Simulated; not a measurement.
A run. Input:

Input:
```yaml
crystal:
  lattice:
    - [7.9910351119, 0.0, 0.0]
    - [-3.995517556, 6.9204394095, 0.0]
    - [0.0, 0.0, 3.0596302322]
  atoms:
    - { symbol: Ge, position: [0.830751044, 0.2373563259, 0.75] }
    - { symbol: Ge, position: [0.169248956, 0.7626436741, 0.25] }
    - { symbol: Ge, position: [0.5933947181, 0.830751044, 0.25] }
    - { symbol: Ge, position: [0.4066052819, 0.169248956, 0.75] }
    - { symbol: Ge, position: [0.7626436741, 0.5933947181, 0.75] }
    - { symbol: Ge, position: [0.2373563259, 0.4066052819, 0.25] }
    - { symbol: N, position: [0.6666666667, 0.3333333333, 0.75] }
    - { symbol: N, position: [0.3333333333, 0.6666666667, 0.25] }
    - { symbol: N, position: [0.6695577815, 0.9744304823, 0.75] }
    - { symbol: N, position: [0.3304422185, 0.0255695177, 0.25] }
    - { symbol: N, position: [0.6951272992, 0.6695577815, 0.25] }
    - { symbol: N, position: [0.3048727008, 0.3304422185, 0.75] }
    - { symbol: N, position: [0.0255695177, 0.6951272992, 0.75] }
    - { symbol: N, position: [0.9744304823, 0.3048727008, 0.25] }
kpoints:
  mp_grid: { grid: [4, 4, 9] }
hamiltonian:
  xc: lda
  pseudopotentials: { kind: paw }
scf:
  occupations: { method: fixed }
phonons:
  method: dfpt
  response_accuracy: low
  eigenvectors: true
  rigid_motions: translations
  dielectric: true
  raman: true
```

Output (shortened):

```
Pseudopotential: Ge, paw, valence charge 14
Pseudopotential: N, paw, valence charge 5
Functional definition: SPW92
Crystal: 14 atoms, lattice volume = 169.202 Å³
Basis set: ecut = 420 eV, 3305 PW (Γ), exchange–correlation on 108×108×48 points (8 copies of the dense FFT grid, shifted against one another)
Bands: 76, of which v1, the nominal top of the filled ones, is band 62 counted from 1 (61 counted from 0)
Symmetry: 12 space group operations
k-points: 74 of 144 (irreducible under 1 space group operation, time reversal used)
SCF 1 converged in 10 iterations: F = -28287.684185 eV  dr2 = 4.74e-11
── the response to a field inside a basis, on 6×6×12 k-points: an SCF that follows is theirs, and a resumed run solves both again ──
Crystal: 14 atoms, lattice volume = 169.202 Å³
Bands: 63, of which v1, the nominal top of the filled ones, is band 62 counted from 1 (61 counted from 0)
k-points: 108 of 432 (irreducible under 4 space group operations)
SCF 1 converged in 9 iterations: F = -28287.209938 eV  dr2 = 4.50e-12
phonon interpolation: 24 periodic images of 12 blocks of the force constants (a block to an ordered pair of atoms and a translation) lie up to 1.94e-4 Å …
SCF converged after 10 iterations
Free energy (F): -28287.684185 eV
Harris-Foulkes:  -28287.684185 eV  (|F-HF|=1.82e-11)
Internal energy: -28287.684185 eV  (E = F + TS)
E sigma→0 (E₀):  -28287.684185 eV
Fermi energy:    8.868763 eV
--- Per-component energies (eV) ---
  E_band       = -814.253988
  E_kinetic    = 1731.461565
  E_local      = -16687.851834  (includes V_loc(G=0)·N_el)
  E_nonlocal   = 2941.170911
  E_hartree    = 7157.392279
  E_xc         = -924.598490
  E_vxc        = -997.206351  (∫ρ·V_xc dr)
  E_paw        = -12626.067511  (= ΣΔE_a)
  E_vpaw       = -2116.614418  (= ΣTr[D̂ρ^β])
  E_aug_tail   = 0.002271  (compensation charges beyond the density's cutoff)
  E_ewald      = -9891.283686
  E_core_change = 12.090310  (= ΣΔE_core)
  E_smearing   =  0.000000  (= −TS)
  E_closure    = 0.000000  (closes the sum)
  Σ components = -28287.684185   (vs F -28287.684185, Δ=0.00e0)
--- Band table (eV; the first three rows and the last of 74) ---
  k-point 0: bands = ["-15.7597", "-15.7297", "-15.7297", "-15.7287", "-15.6894", "-15.6894", "-15.6803", "-15.6481", "-15.6208", "-15.6067", "-15.6067", "-15.5951", "-15.5951", "-15.5905", "-15.5905", "-15.5768", "-15.5768", "-15.5658", "-15.5110", …
  k-point 1: bands = ["-15.7487", "-15.7222", "-15.7215", "-15.7215", "-15.6805", "-15.6804", "-15.6804", "-15.6422", "-15.6244", "-15.6160", "-15.6160", "-15.5928", "-15.5928", "-15.5813", "-15.5813", "-15.5780", "-15.5780", "-15.5676", "-15.5108", …
  k-point 2: bands = ["-15.7268", "-15.7133", "-15.7086", "-15.7086", "-15.6786", "-15.6755", "-15.6755", "-15.6366", "-15.6164", "-15.6117", "-15.6117", "-15.5830", "-15.5830", "-15.5776", "-15.5776", "-15.5692", "-15.5692", "-15.5686", "-15.5103", …
  k-point 73: bands = ["-15.7218", "-15.7215", "-15.7119", "-15.7097", "-15.7060", "-15.7050", "-15.6463", "-15.6434", "-15.5789", "-15.5786", "-15.5744", "-15.5738", "-15.5623", "-15.5623", "-15.5454", "-15.5452", "-15.5417", "-15.5415", "-15.5143", …
--- Phonons (Γ-DFPT): 8 representative perturbations + reference, on 74 of 144 k-points (Σ response iterations 29) ---
  ASR residual: 1.798e-4 → 0.000e0 eV/Å²; symmetrization residual: 1.142e-4 eV/Å²
  ASR residual per site (eV/Å²): 8.46e-5 8.46e-5 6.20e-5 6.20e-5 7.74e-5 7.74e-5 1.80e-4 1.80e-4 8.90e-5 8.90e-5 9.54e-5 9.54e-5 1.22e-4 1.22e-4
  Γ frequencies (cm⁻¹): 0.00 0.00 0.00 107.34 114.17 114.17 127.82 127.82 149.61 167.45 167.45 167.57 223.85 232.55 271.30 271.30 278.25 278.25 309.94 318.21 335.48 335.48 373.62 376.02 376.02 439.37 728.49 746.28 746.28 759.04 759.04 762.63 762.63 776.20 …
  ε∞ (high-frequency dielectric tensor):
        5.000954     0.000000     0.000000
        0.000000     5.000954     0.000000
        0.000000     0.000000     5.117162
  ε⁰ (static dielectric tensor: ions relaxed, cell fixed):
        9.914054     0.000000     0.000000
        0.000000     9.914054     0.000000
        0.000000     0.000000     9.694920
  ε⁰ − ε∞ (ionic part):
        4.913100     0.000000     0.000000
        0.000000     4.913100     0.000000
        0.000000     0.000000     4.577757
  softest optical mode at Γ: 107.34 cm⁻¹; the repairs (sum rule, projections) moved no ω² at Γ by more than (9.94 cm⁻¹)²
  Born effective charges Z* (e; rows j = field, columns β = displacement):
    site 0:
         3.18923    0.04130    0.00000
         0.02115    3.60044    0.00000
         0.00000    0.00000    3.38363
    site 1:
         3.18923    0.04130    0.00000
         0.02115    3.60044    0.00000
         0.00000    0.00000    3.38363
    site 2:
         3.47059   -0.18360    0.00000
        -0.20375    3.31908    0.00000
         0.00000    0.00000    3.38363
    site 3:
         3.47059   -0.18360    0.00000
        -0.20375    3.31908    0.00000
         0.00000    0.00000    3.38363
    site 4:
         3.52468    0.17252    0.00000
         0.15237    3.26499    0.00000
         0.00000    0.00000    3.38363
    site 5:
         3.52468    0.17252    0.00000
         0.15237    3.26499    0.00000
         0.00000    0.00000    3.38363
    site 6:
        -2.98433    0.01916    0.00000
        -0.01916   -2.98433    0.00000
         0.00000    0.00000   -1.61548
    site 7:
        -2.98433    0.01916    0.00000
        -0.01916   -2.98433    0.00000
         0.00000    0.00000   -1.61548
    site 8:
        -1.54436   -0.04201    0.00000
        -0.00909   -3.25576    0.00000
         0.00000    0.00000   -2.84513
    site 9:
        -1.54436   -0.04201    0.00000
        -0.00909   -3.25576    0.00000
         0.00000    0.00000   -2.84513
    site 10:
        -2.80578    0.73737    0.00000
         0.77029   -1.99433    0.00000
         0.00000    0.00000   -2.84513
    site 11:
        -2.80578    0.73737    0.00000
         0.77029   -1.99433    0.00000
         0.00000    0.00000   -2.84513
    site 12:
        -2.85003   -0.74475    0.00000
        -0.71182   -1.95008    0.00000
         0.00000    0.00000   -2.84513
    site 13:
        -2.85003   -0.74475    0.00000
        -0.71182   -1.95008    0.00000
         0.00000    0.00000   -2.84513
  Z* charge neutrality: 5.033e-2 e pre-enforcement
  solved inside a basis spanned on kpoints, on 6×6×12 k-points, taken by the longest dipole's decay: ε∞ is read to err by 3.2e-2, Z* by 9.5e-2 e (field_mesh …
  Raman tensors (in the event stream and the table raman_tensors.tsv) …
  optical modes at Γ without the LO–TO term, one row a degenerate level:
      ω (cm⁻¹)  modes    IR ((D/Å)²/amu)  static Raman (Å⁴/amu)  depolarisation
        107.34      1             0.0000                12.6963           0.001
        114.17      2             0.0000                 1.8851           0.750
        127.82      2             0.0000                 4.2807           0.750
        149.61      1             0.0000                 0.0000               —
        167.45      2             0.0000                 0.0000               —
        167.57      1             0.0000                 0.0000               —
        223.85      1             8.5823                 0.0000               —
        232.55      1             0.0000                 0.0000               —
        271.30      2            19.3368                 0.0000               —
        278.25      2             0.0000                12.5607           0.750
        309.94      1             0.0000                 0.0000               —
        318.21      1             0.0000                 1.4549           0.097
        335.48      2            21.4783                 0.0000               —
        373.62      1             0.0000                 0.0000               —
        376.02      2             0.0000                 8.3210           0.750
        439.37      1             0.0000                13.0237           0.239
        728.49      1           101.8322                 0.0000               —
        746.28      2             0.0000                26.9788           0.750
        759.04      2             0.0000                 0.0000               —
        762.63      2           187.7793                 0.0000               —
        776.20      1             0.0000                 0.0000               —
        800.94      1             0.0000                34.7185           0.006
        812.39      2             0.0000                18.0606           0.750
        896.50      2             0.0000                30.8060           0.750
        899.27      2             2.5242                 0.0000               —
        910.46      1             0.0000                 0.0000               —
  optical modes at Γ + LO–TO along q̂ = [1.0000, 0.0000, 0.0000]:
      ω (cm⁻¹)  modes    IR ((D/Å)²/amu)  static Raman (Å⁴/amu)  depolarisation
        107.34      1             0.0000                12.6963           0.001
        114.17      2             0.0000                 1.8851           0.750
        127.82      2             0.0000                 4.2807           0.750
        149.61      1             0.0000                 0.0000               —
        167.45      2             0.0000                 0.0000               —
        167.57      1             0.0000                 0.0000               —
        223.85      1             8.5823                 0.0000               —
        232.55      1             0.0000                 0.0000               —
        271.30      1             9.6684                 0.0000               —
        278.25      2             0.0000                12.5607           0.750
        289.29      1             1.4518                 0.0000               —
        309.94      1             0.0000                 0.0000               —
        318.21      1             0.0000                 1.4549           0.097
        335.48      1            10.7391                 0.0000               —
        369.00      1             7.0868                 0.0000               —
        373.62      1             0.0000                 0.0000               —
        376.02      2             0.0000                 8.3210           0.750
        439.37      1             0.0000                13.0237           0.239
        728.49      1           101.8322                 0.0000               —
        746.28      2             0.0000                26.9788           0.750
        759.04      2             0.0000                 0.0000               —
        762.63      1            93.8896                 0.0000               —
        776.20      1             0.0000                 0.0000               —
        800.94      1             0.0000                34.7185           0.006
        812.39      2             0.0000                18.0606           0.750
        890.21      1            22.6574                 0.0000               —
        896.50      2             0.0000                30.8060           0.750
        899.27      1             1.2621                 0.0000               —
        910.46      1             0.0000                 0.0000               —
        924.89      1            84.3632                 0.0000               —
  optical modes at Γ + LO–TO along q̂ = [0.0000, 1.0000, 0.0000]:
      ω (cm⁻¹)  modes    IR ((D/Å)²/amu)  static Raman (Å⁴/amu)  depolarisation
        107.34      1             0.0000                12.6963           0.001
        114.17      2             0.0000                 1.8851           0.750
        127.82      2             0.0000                 4.2807           0.750
        149.61      1             0.0000                 0.0000               —
        167.45      2             0.0000                 0.0000               —
        167.57      1             0.0000                 0.0000               —
        223.85      1             8.5823                 0.0000               —
        232.55      1             0.0000                 0.0000               —
        271.30      1             9.6684                 0.0000               —
        278.25      2             0.0000                12.5607           0.750
        289.29      1             1.4518                 0.0000               —
        309.94      1             0.0000                 0.0000               —
        318.21      1             0.0000                 1.4549           0.097
        335.48      1            10.7391                 0.0000               —
        369.00      1             7.0868                 0.0000               —
        373.62      1             0.0000                 0.0000               —
        376.02      2             0.0000                 8.3210           0.750
        439.37      1             0.0000                13.0237           0.239
        728.49      1           101.8322                 0.0000               —
        746.28      2             0.0000                26.9788           0.750
        759.04      2             0.0000                 0.0000               —
        762.63      1            93.8896                 0.0000               —
        776.20      1             0.0000                 0.0000               —
        800.94      1             0.0000                34.7185           0.006
        812.39      2             0.0000                18.0606           0.750
        890.21      1            22.6574                 0.0000               —
        896.50      2             0.0000                30.8060           0.750
        899.27      1             1.2621                 0.0000               —
        910.46      1             0.0000                 0.0000               —
        924.89      1            84.3632                 0.0000               —
  optical modes at Γ + LO–TO along q̂ = [0.0000, 0.0000, 1.0000]:
      ω (cm⁻¹)  modes    IR ((D/Å)²/amu)  static Raman (Å⁴/amu)  depolarisation
        107.34      1             0.0000                12.6963           0.001
        114.17      2             0.0000                 1.8851           0.750
        127.82      2             0.0000                 4.2807           0.750
        149.61      1             0.0000                 0.0000               —
        167.45      2             0.0000                 0.0000               —
        167.57      1             0.0000                 0.0000               —
        232.55      1             0.0000                 0.0000               —
        252.70      1             3.5943                 0.0000               —
        271.30      2            19.3368                 0.0000               —
        278.25      2             0.0000                12.5607           0.750
        309.94      1             0.0000                 0.0000               —
        318.21      1             0.0000                 1.4549           0.097
        335.48      2            21.4783                 0.0000               —
        373.62      1             0.0000                 0.0000               —
        376.02      2             0.0000                 8.3210           0.750
        439.37      1             0.0000                13.0237           0.239
        746.28      2             0.0000                26.9788           0.750
        759.04      2             0.0000                 0.0000               —
        762.63      2           187.7793                 0.0000               —
        776.20      1             0.0000                 0.0000               —
        800.94      1             0.0000                34.7185           0.006
        812.39      2             0.0000                18.0606           0.750
        888.22      1           106.8201                 0.0000               —
        896.50      2             0.0000                30.8060           0.750
        899.27      2             2.5242                 0.0000               —
        910.46      1             0.0000                 0.0000               —
```

Cost: very roughly 4 core-hours on shared cores.

Space group P6_3/m. Symmetry was held in the LDA relaxation; of distortions, only those at the zone centre were tested. Scalar-relativistic: spin–orbit coupling is off unless named, which matters more the heavier the elements.

Potentials: the later of the program's two PAW sets.

The program is a plane-wave DFT code.
